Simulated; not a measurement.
An unnamed-code run. Input:

Unnamed-code input:
```yaml
crystal:
  lattice:
    - [7.17722, 0.0, 0.0]
    - [0.0, 7.18693, 0.0]
    - [0.0, 0.0, 7.20815]
  atoms:
    - { symbol: H, position: [0.36553, 0.72174, 0.64726] }
    - { symbol: H, position: [0.13447, 0.27826, 0.14726] }
    - { symbol: H, position: [0.86553, 0.77826, 0.35274] }
    - { symbol: H, position: [0.63447, 0.22174, 0.85274] }
    - { symbol: H, position: [0.64452, 0.14926, 0.78027] }
    - { symbol: H, position: [0.85548, 0.85074, 0.28027] }
    - { symbol: H, position: [0.14452, 0.35074, 0.21973] }
    - { symbol: H, position: [0.35548, 0.64926, 0.71973] }
kpoints:
  mp_grid: { grid: [4, 4, 4] }
hamiltonian:
  xc: r2scan
  pseudopotentials: { kind: paw }
scf:
  occupations: { method: gaussian, width: 0.01 }
relax:
  f_tol: 0.01
  max_steps: 60
  cell: { stress_tol: 0.004 }
output: { eigenvalues: true }
```

Output (shortened):

```
Relaxation: its limit of steps is 60 (relax.max_steps)
Pseudopotentials: kind: paw
Pseudopotential: H, paw, valence charge 1
Functional definition: r2SCAN
Crystal: 8 atoms, lattice volume = 371.812 Å³
Basis set: ecut = 500 eV, 9443 PW (Γ), exchange–correlation on 216×216×216 points (64 copies of the dense FFT grid, shifted against one another)
Bands: 12, of which v1, the nominal top of the filled ones, is band 4 counted from 1 (3 counted from 0)
Symmetry: 4 space group operations
Space group: P212121 (ITA 19), of the structure as read, at distance tolerance 7.2e-5 Å
k-points: 27 of 64 (time reversal used)
Initial wavefunctions: pseudopotential atomic-orbital guess
Eigensolver: davidson
Functional: x = r2scan, c = r2scan; τ floored in thin density (d = 2e-4 eV/Å³)
all-band conjugate gradients solve this SCF's bands
SCF 1 converged in 6 iterations: F = -127.556949 eV  dr2 = 7.27e-10
relax step   1: F+E_penalty+E_count = -127.55694869 eV  Δ(F+E_penalty+E_count) = +0.000e0 eV  max|allowed force component| = 1.274e-3 eV/Å  Δτ_max = 0.0000 Å  P = +0.008 GPa  Ω = 371.812 Å³  (6 SCF iters, dr2 threshold 1.00e-7 eV, accepted)
density extrapolation: transplant  |δρ|_rms = 3.591e-2 e/Å³  SAD shift = 1.845e-3 e/Å³
Crystal: 8 atoms, lattice volume = 372.210 Å³
Initial density: handed on by an earlier stage of this run
Initial wavefunctions: those handed on with the density
SCF 2 converged in 6 iterations: F = -127.557054 eV  dr2 = 1.44e-11
relax step   2: F+E_penalty+E_count = -127.55705433 eV  Δ(F+E_penalty+E_count) = -1.056e-4 eV  max|allowed force component| = 1.306e-3 eV/Å  Δτ_max = 0.0118 Å  P = +0.008 GPa  Ω = 372.210 Å³  energy of the carried Pulay correction = -2.498e-5 eV  (6 SCF …
density extrapolation: transplant  |δρ|_rms = 3.589e-2 e/Å³  SAD shift = 2.950e-2 e/Å³
Crystal: 8 atoms, lattice volume = 379.046 Å³
Basis set: ecut = 500 eV, 9691 PW (Γ), exchange–correlation on 216×216×216 points (64 copies of the dense FFT grid, shifted against one another)
SCF 3 converged in 7 iterations: F = -127.558378 eV  dr2 = 6.74e-11
relax step   3: F+E_penalty+E_count = -127.55837778 eV  Δ(F+E_penalty+E_count) = -1.323e-3 eV  max|allowed force component| = 1.272e-3 eV/Å  Δτ_max = 0.1951 Å  P = +0.004 GPa  Ω = 379.046 Å³  energy of the carried Pulay correction = -4.506e-4 eV  (7 SCF …
density extrapolation: transplant  |δρ|_rms = 3.556e-2 e/Å³  SAD shift = 2.936e-2 e/Å³
Crystal: 8 atoms, lattice volume = 386.080 Å³
Basis set: ecut = 500 eV, 9795 PW (Γ), exchange–correlation on 216×216×216 points (64 copies of the dense FFT grid, shifted against one another)
SCF 4 converged in 8 iterations: F = -127.559018 eV  dr2 = 4.74e-12
relax step   4: F+E_penalty+E_count = -127.55901825 eV  Δ(F+E_penalty+E_count) = -6.405e-4 eV  max|allowed force component| = 1.619e-3 eV/Å  Δτ_max = 0.1949 Å  P = +0.002 GPa  Ω = 386.080 Å³  energy of the carried Pulay correction = -8.808e-4 eV  (8 SCF …
density extrapolation: transplant  |δρ|_rms = 3.522e-2 e/Å³  SAD shift = 2.928e-2 e/Å³
Crystal: 8 atoms, lattice volume = 393.216 Å³
Basis set: ecut = 500 eV, 9915 PW (Γ), exchange–correlation on 216×216×216 points (64 copies of the dense FFT grid, shifted against one another)
SCF 5 converged in 9 iterations: F = -127.559129 eV  dr2 = 1.13e-13
relax step   5: F+E_penalty+E_count = -127.55912879 eV  Δ(F+E_penalty+E_count) = -1.105e-4 eV  max|allowed force component| = 1.923e-3 eV/Å  Δτ_max = 0.1950 Å  P =  0.000 GPa  Ω = 393.216 Å³  energy of the carried Pulay correction = -1.309e-3 eV  (9 SCF iters, accepted)
density extrapolation: transplant  |δρ|_rms = 3.490e-2 e/Å³  SAD shift = 1.941e-2 e/Å³
Crystal: 8 atoms, lattice volume = 397.858 Å³
Basis set: ecut = 500 eV, 10063 PW (Γ), exchange–correlation on 216×216×216 points (64 copies of the dense FFT grid, shifted against one another)
SCF 6 converged in 8 iterations: F = -127.559000 eV  dr2 = 3.40e-13
relax step   6: F+E_penalty+E_count = -127.55900001 eV  Δ(F+E_penalty+E_count) = +1.288e-4 eV  max|allowed force component| = 1.448e-3 eV/Å  Δτ_max = 0.1272 Å  P = -0.001 GPa  Ω = 397.858 Å³  energy of the carried Pulay correction = -1.584e-3 eV  (8 SCF iters, accepted)
density extrapolation: transplant  |δρ|_rms = 3.469e-2 e/Å³  SAD shift = 7.724e-3 e/Å³
Crystal: 8 atoms, lattice volume = 399.582 Å³
Basis set: ecut = 500 eV, 10131 PW (Γ), exchange–correlation on 216×216×216 points (64 copies of the dense FFT grid, shifted against one another)
SCF 7 converged in 9 iterations: F = -127.558947 eV  dr2 = 9.87e-15
relax step   7: F+E_penalty+E_count = -127.55894697 eV  Δ(F+E_penalty+E_count) = +5.304e-5 eV  max|allowed force component| = 7.134e-4 eV/Å  Δτ_max = 0.0499 Å  P = -0.001 GPa  Ω = 399.582 Å³  energy of the carried Pulay correction = -1.685e-3 eV  (9 SCF iters, accepted)
Crystal: 8 atoms, lattice volume = 399.582 Å³
Basis set: ecut = 500 eV, 10131 PW (Γ), exchange–correlation on 216×240×216 points (64 copies of the dense FFT grid, shifted against one another)
Initial wavefunctions: pseudopotential atomic-orbital guess (no wavefunctions were taken with the density)
SCF 8 converged in 10 iterations: F = -127.561148 eV  dr2 = 6.40e-14
relax step   8: F+E_penalty+E_count = -127.56114809 eV  Δ(F+E_penalty+E_count) = -2.201e-3 eV  max|allowed force component| = 9.615e-4 eV/Å  Δτ_max = 0.0000 Å  P = +0.004 GPa  Ω = 399.582 Å³  stress off target by 6.10e-3 GPa  SCF on the basis re-selected at …
density extrapolation: transplant  |δρ|_rms = 3.463e-2 e/Å³  SAD shift = 2.931e-2 e/Å³
Crystal: 8 atoms, lattice volume = 406.376 Å³
Basis set: ecut = 500 eV, 10351 PW (Γ), exchange–correlation on 216×240×216 points (64 copies of the dense FFT grid, shifted against one another)
SCF 9 converged in 8 iterations: F = -127.561051 eV  dr2 = 9.80e-13
relax step   9: F+E_penalty+E_count = -127.56105135 eV  Δ(F+E_penalty+E_count) = +9.673e-5 eV  max|allowed force component| = 1.100e-3 eV/Å  Δτ_max = 0.1950 Å  P = +0.004 GPa  Ω = 406.376 Å³  energy of the carried Pulay correction = -4.096e-4 eV  (8 SCF …
density extrapolation: transplant  |δρ|_rms = 3.434e-2 e/Å³  SAD shift = 1.451e-2 e/Å³
Crystal: 8 atoms, lattice volume = 409.727 Å³
Basis set: ecut = 500 eV, 10419 PW (Γ), exchange–correlation on 216×240×216 points (64 copies of the dense FFT grid, shifted against one another)
SCF 10 converged in 8 iterations: F = -127.560949 eV  dr2 = 8.42e-13
relax step  10: F+E_penalty+E_count = -127.56094898 eV  Δ(F+E_penalty+E_count) = +1.024e-4 eV  max|allowed force component| = 1.555e-3 eV/Å  Δτ_max = 0.0943 Å  P = +0.004 GPa  Ω = 409.727 Å³  energy of the carried Pulay correction = -6.193e-4 eV  (8 SCF …
density extrapolation: transplant  |δρ|_rms = 3.419e-2 e/Å³  SAD shift = 1.124e-2 e/Å³
Crystal: 8 atoms, lattice volume = 412.157 Å³
Basis set: ecut = 500 eV, 10487 PW (Γ), exchange–correlation on 216×240×216 points (64 copies of the dense FFT grid, shifted against one another)
SCF 11 converged in 7 iterations: F = -127.560935 eV  dr2 = 7.48e-12
relax step  11: F+E_penalty+E_count = -127.56093503 eV  Δ(F+E_penalty+E_count) = +1.396e-5 eV  max|allowed force component| = 2.303e-3 eV/Å  Δτ_max = 0.0739 Å  P = +0.004 GPa  Ω = 412.157 Å³  energy of the carried Pulay correction = -7.753e-4 eV  (7 SCF …
density extrapolation: transplant  |δρ|_rms = 3.409e-2 e/Å³  SAD shift = 2.232e-2 e/Å³
Crystal: 8 atoms, lattice volume = 415.388 Å³
Basis set: ecut = 500 eV, 10571 PW (Γ), exchange–correlation on 216×240×216 points (64 copies of the dense FFT grid, shifted against one another)
SCF 12 converged in 8 iterations: F = -127.561104 eV  dr2 = 1.82e-12
relax step  12: F+E_penalty+E_count = -127.56110419 eV  Δ(F+E_penalty+E_count) = -1.692e-4 eV  max|allowed force component| = 3.177e-3 eV/Å  Δτ_max = 0.1553 Å  P = +0.004 GPa  Ω = 415.388 Å³  energy of the carried Pulay correction = -9.891e-4 eV  (8 SCF …
density extrapolation: transplant  |δρ|_rms = 3.396e-2 e/Å³  SAD shift = 2.712e-2 e/Å³
Crystal: 8 atoms, lattice volume = 416.018 Å³
Basis set: ecut = 500 eV, 10615 PW (Γ), exchange–correlation on 216×240×216 points (64 copies of the dense FFT grid, shifted against one another)
SCF 13 converged in 8 iterations: F = -127.561514 eV  dr2 = 3.05e-12
relax step  13: F+E_penalty+E_count = -127.56151402 eV  Δ(F+E_penalty+E_count) = -4.098e-4 eV  max|allowed force component| = 7.619e-4 eV/Å  Δτ_max = 0.1949 Å  P = +0.002 GPa  Ω = 416.018 Å³  energy of the carried Pulay correction = -1.036e-3 eV  (8 SCF …
Crystal: 8 atoms, lattice volume = 416.018 Å³
Basis set: ecut = 500 eV, 10615 PW (Γ), exchange–correlation on 240×240×216 points (64 copies of the dense FFT grid, shifted against one another)
SCF 14 converged in 9 iterations: F = -127.562634 eV  dr2 = 1.80e-13
relax step  14: F+E_penalty+E_count = -127.56263409 eV  Δ(F+E_penalty+E_count) = -1.120e-3 eV  max|allowed force component| = 5.294e-4 eV/Å  Δτ_max = 0.0000 Å  P = +0.004 GPa  Ω = 416.018 Å³  stress off target by 4.16e-3 GPa  SCF on the basis re-selected at …
density extrapolation: transplant  |δρ|_rms = 3.393e-2 e/Å³  SAD shift = 2.733e-2 e/Å³
Crystal: 8 atoms, lattice volume = 415.220 Å³
Basis set: ecut = 500 eV, 10583 PW (Γ), exchange–correlation on 240×240×216 points (64 copies of the dense FFT grid, shifted against one another)
SCF 15 converged in 8 iterations: F = -127.562956 eV  dr2 = 2.12e-12
relax step  15: F+E_penalty+E_count = -127.56295571 eV  Δ(F+E_penalty+E_count) = -3.216e-4 eV  max|allowed force component| = 2.267e-3 eV/Å  Δτ_max = 0.1947 Å  P = +0.002 GPa  Ω = 415.220 Å³  energy of the carried Pulay correction = +4.058e-5 eV  (8 SCF …
Crystal: 8 atoms, lattice volume = 415.220 Å³
Basis set: ecut = 500 eV, 10583 PW (Γ), exchange–correlation on 240×240×240 points (64 copies of the dense FFT grid, shifted against one another)
SCF 16 converged in 10 iterations: F = -127.562920 eV  dr2 = 7.09e-16
relax step  16: F+E_penalty+E_count = -127.56291995 eV  Δ(F+E_penalty+E_count) = +3.576e-5 eV  max|allowed force component| = 2.269e-3 eV/Å  Δτ_max = 0.0000 Å  P = +0.002 GPa  Ω = 415.220 Å³  stress off target by 3.86e-3 GPa  SCF on the basis re-selected at …
SCF converged after 10 iterations
Free energy (F): -127.562920 eV
Harris-Foulkes:  -127.562920 eV  (|F-HF|=1.42e-13)
Internal energy: -127.562920 eV  (E = F + TS)
E sigma→0 (E₀):  -127.562920 eV
Fermi energy:    -4.624293 eV
--- Per-component energies (eV) ---
  E_band       = -83.800501
  E_kinetic    = 108.305730
  E_local      = -257.425062  (includes V_loc(G=0)·N_el)
  E_nonlocal   = 13.744759
  E_hartree    = 76.058324
  E_xc         = -71.114891
  E_vxc        = -100.651716  (∫ρ·V_xc dr)
  E_paw        = -4.705685  (= ΣΔE_a)
  E_vpaw       = -6.139723  (= ΣTr[D̂ρ^β])
  E_aug_tail   = -0.003627  (compensation charges beyond the density's cutoff)
  E_vtau       = 6.252491  (kinetic-family band-sum trace: ∫τ·v_τ [+ j·A + Jᵃ·Aᵃ] dr)
  E_ewald      = 7.577533
  E_smearing   =  0.000000  (= −TS)
  E_closure    =  0.000000  (closes the sum)
  Σ components = -127.562920   (vs F -127.562920, Δ=0.00e0)
--- Forces (eV/Å), atoms counted from 1 ---
  atom   1  H      0.00009358    -0.00210905     0.00222711
  atom   2  H     -0.00009358     0.00210905     0.00222711
  atom   3  H      0.00009358     0.00210905    -0.00222711
  atom   4  H     -0.00009358    -0.00210905    -0.00222711
  atom   5  H     -0.00028920     0.00226916     0.00223601
  atom   6  H      0.00028920    -0.00226916     0.00223601
  atom   7  H     -0.00028920    -0.00226916    -0.00223601
  atom   8  H      0.00028920     0.00226916    -0.00223601
  max |Σ_I F_I| component: 4.34e-19 eV/Å
--- Stress (GPa, compression-positive) ---
        0.003860       0.000000       0.000000
        0.000000       0.001793       0.000000
        0.000000       0.000000       0.000951
  P = ⅓ Tr σ = 0.0022 GPa (0.022 kbar)
  The stress holds the Pulay correction. Without it, at fixed plane waves, as pw.x and ABINIT print it: P = -0.0069 GPa
  The stress includes an estimate of the error left by incomplete SCF convergence (largest component 0.0000 GPa).
--- Band table (eV; the first three rows and the last of 27) ---
  k-point 0: bands = ["-10.5148", "-10.4638", "-10.4616", "-10.4612", "1.3917", "1.4534", "1.4982", "2.2802", "2.4291", "2.6982", "3.6373", "3.8280"]
  k-point 1: bands = ["-10.5070", "-10.4693", "-10.4632", "-10.4614", "1.2440", "1.3409", "1.7973", "2.3468", "2.4014", "2.5406", "3.0798", "3.7696"]
  k-point 2: bands = ["-10.4881", "-10.4881", "-10.4622", "-10.4622", "1.2119", "1.2119", "2.2694", "2.2694", "2.3689", "2.3689", "2.9817", "2.9817"]
  k-point 26: bands = ["-10.4747", "-10.4747", "-10.4747", "-10.4747", "1.3024", "1.3024", "1.3024", "1.3024", "3.5819", "3.5819", "3.5819", "3.5819"]
  band table: 12 of 12 bands, residual norms ≤ 1.0e-3 eV
--- Relaxed structure (13 steps of the walk, 13 accepted, 3 SCFs on fresh bases) ---
  F+E_penalty+E_count = -127.56291995 eV   max|allowed force component| = 2.269e-3 eV/Å   (the final SCF, on the basis selected at the relaxed cell)
to start a new deck from the relaxed geometry:
  cell:  # Å, volume = 415.2196 Å³
    - [7.489237487562695, -3.3621985920093856e-17, 0.0]
    - [-3.366747281937855e-17, 7.480989658802995, 0.0]
    - [0.0, 0.0, 7.411074000950303]
  atoms:
    - { symbol: H, position: [0.23398347606016767, 0.7761736852344759, 0.711855101921955] }
    - { symbol: H, position: [0.26601652393983233, 0.2238263147655241, 0.2118551019219552] }
    - { symbol: H, position: [0.7339834760601677, 0.7238263147655241, 0.28814489807804483] }
    - { symbol: H, position: [0.7660165239398323, 0.2761736852344759, 0.788144898078045] }
    - { symbol: H, position: [0.7711427351198091, 0.20682913783343937, 0.7168649962926206] }
    - { symbol: H, position: [0.728857264880191, 0.7931708621665607, 0.21686499629262046] }
    - { symbol: H, position: [0.2711427351198091, 0.2931708621665605, 0.28313500370737954] }
    - { symbol: H, position: [0.22885726488019098, 0.7068291378334391, 0.7831350037073795] }
```

Cost: about 7 core-minutes (a rough figure) on shared cores.

Space group P2_12_12_1. The workflow started from a Materials Project entry (that database holds measured and hypothetical structures alike); the Crystallography Open Database copy checked does not list it. It is not the usual solid phase (space group No. 194). The r²SCAN relaxation kept the symmetry of its start; whether a distortion lowers the energy is not shown. The substance is a gas or liquid at ambient conditions. A crystal of weakly bound units computed without a dispersion correction: the cell and the soft elastic constants depend strongly on that. Nor is the final volume a sharp equilibrium value: between relax steps 7 and 8 the structure stays the same (399.582 Å³), yet the fresh basis and finer grid alone take the energy from -127.558947 to -127.561148 eV and the pressure from -0.001 to +0.004 GPa. Such jumps are as large as the changes along the relaxation itself, so energies before and after a change of grid don't show which volume is lower.

Potentials: the later of the program's two PAW sets.

The unnamed code is a plane-wave DFT program.
